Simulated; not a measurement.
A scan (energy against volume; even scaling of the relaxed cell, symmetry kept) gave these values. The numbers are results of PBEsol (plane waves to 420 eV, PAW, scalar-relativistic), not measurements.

The bulk modulus B₀ (third-order Birch-Murnaghan fit) comes out as 232 GPa and the pressure derivative B₀′ (fit) is 4.6. The equilibrium volume of the fit is 9.39 Å³/atom.

**Question.** Of these crystals, all scanned alike, which one is it?
A) GaN (rock salt)
B) hypothetical Ni (simple cubic)
C) hypothetical Pd (diamond)

**Answer.** A, GaN (rock salt). The others have, for the bulk modulus: Ni 164 GPa, Pd 83.6 GPa

All were relaxed with their symmetry unable to fall. Ni was placed on the given prototype; in this space group it isn't among the measured cells at hand, so it is a hypothetical phase, unless it forms under other conditions; the measured ambient cells at hand have space group No. 225. Pd is run without spin polarisation. Pd was placed on the diamond prototype; in this space group it isn't among the measured cells at hand, so it is a hypothetical phase, unless it forms under other conditions; the measured ambient cells at hand have space group No. 225. Relaxed Ni ends ferromagnetic. This is one of several known forms of GaN; the measured ambient cells at hand have space group No. 186 or 216. Other magnetic orders were not checked, so this need not be the ground state. (This holds for the magnetic or f-shell members.)

(Under strain, the slope of the energy per volume gives the stress and its curvature an elastic modulus.)
